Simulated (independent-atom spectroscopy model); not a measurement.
Calculated for a thin film: kinematic factor at the mean atomic weight, Rutherford cross section in the laboratory frame with L'Ecuyer screening, area = atoms × cross section. Energy loss, isotope splitting and nuclear resonances are left out, resolution is ideal, and atoms about as light as the ion give no peak. Conditions: 3 MeV ⁷Li ions, scattering angle 170°.

Q: Which composition gives this spectrum?

```
energy (keV)  relative intensity
         463                 3.2
        2276                41.9
        2540               100.0
```

In this model the signal per atom, relative to the largest, is 0.00923 for the peak at 463, 0.419 for the peak at 2276, 1.00 for the peak at 2540.

A. Er₂Ru₂O₇
B. Er₂RuO₇
C. Er₂RuO₃
D. Er₂Ru₄O₉

A: A. Assignments: 463 O, 2276 Ru, 2540 Er. Intensity over signal per atom gives O 3.2/0.00923 ≈ 350, Ru 41.9/0.419 ≈ 100, Er 100.0/1.00 ≈ 100, in the ratio 7 : 2 : 2.
